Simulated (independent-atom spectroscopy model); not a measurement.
**Ca₂SiSe₄: X-ray fluorescence**

Material: Ca₂SiSe₄, density 3.529 g/cm³ (from a DFT-relaxed cell). Calculated with the Sherman equation for a thick sample under monochromatic light: primary fluorescence only, ideal detector. Only a fixed set of main lines is modelled (Kα, Kβ; from Sc Lℓ, Lη, Lα, Lβ1-4,6,15, Lγ1-3; from Gd Mα and Mβ, which are rough), and Siegbahn partners within 80 eV are merged at their weighted mean. Lines under 1 keV or 0.3 % are left out.

Conditions: 15 keV photons, incidence 30°, take-off 60° from the surface.

| energy (keV) | assignment | relative intensity | depth (μm) |
| --- | --- | --- | --- |
| 1.379 | Se Lα1,2 | 0.38 | 1.8 |
| 3.690 | Ca Kα1,2 | 0.58 | 3.5 |
| 11.208 | Se Kα1,2 | 100.0 | 13 |
| 12.494 | Se Kβ1,3 | 15.9 | 14 |
| 12.652 | Se Kβ2 | 0.88 | 14 |

The depth is the 1/e sampling depth of each line in this geometry.

No peak is listed for Si: its lines are not excited, lie outside the range or fall under the cut.
